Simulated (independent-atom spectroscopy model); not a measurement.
Calculated for a thin film: kinematic factor at the mean atomic weight, Rutherford cross section in the laboratory frame with L'Ecuyer screening, area = atoms × cross section. Energy loss, isotope splitting and nuclear resonances are left out, resolution is ideal, and atoms about as light as the ion give no peak. Conditions: 2.3 MeV ⁴He ions, scattering angle 170°.

Task: Which composition gives this spectrum?

```
energy (keV)  relative intensity
        1791               100.0
        2051                29.7
```

In this model the signal per atom, relative to the largest, is 0.259 for the peak at 1791, 1.00 for the peak at 2051.

A. LaCu₁₃
B. LaCu₂
C. LaCu₆
D. LaCu₅

Result: A. Assignments: 1791 Cu, 2051 La. Intensity over signal per atom gives Cu 100.0/0.259 ≈ 390, La 29.7/1.00 ≈ 30, in the ratio 13 : 1.
